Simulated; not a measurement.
Polymorphs of Ca, each relaxed with DFT-r²SCAN with PAW potentials:

A: dhcp (α-La type) (P6_3/mmc)
a = b = 3.9366 Å, c = 12.9003 Å, α = β = 90.00°, γ = 120.00°

```csv
atom,site,symmetry,x,y,z
Ca,2a,-3m.,0.0000,0.0000,0.0000
Ca,2c,-6m2,0.3333,0.6667,0.2500
```

B: fcc (Cu type) (Fm-3m)
a = b = c = 5.5666 Å, α = β = γ = 90.00°

```tsv
atom	site	symmetry	x	y	z
Ca	4a	m-3m	0.0000	0.0000	0.0000
```

C: nearly bcc (W type) (I4/mmm)
a = b = 4.431 Å, c = 4.411 Å, α = β = γ = 90.00°

| atom | site | symmetry | x | y | z |
|---|---|---|---|---|---|
| Ca | 2b | 4/mmm | 0.0000 | 0.0000 | 0.5000 |

### Question
Rank these by energy per atom at 0 K (lowest first), as r²SCAN gives it.

### Answer
B (+0 meV/atom), A (+6 meV/atom), C (+14 meV/atom)

Not the usual ambient phase: A; C. All cells were relaxed under the symmetry of their starts (and spin orders); stability against distortions was not tested throughout.

Energies hold the estimated change up to a 700 eV cutoff; steps of a few meV lie near the error of the meshes.

Potentials: the later of the program's two PAW sets.
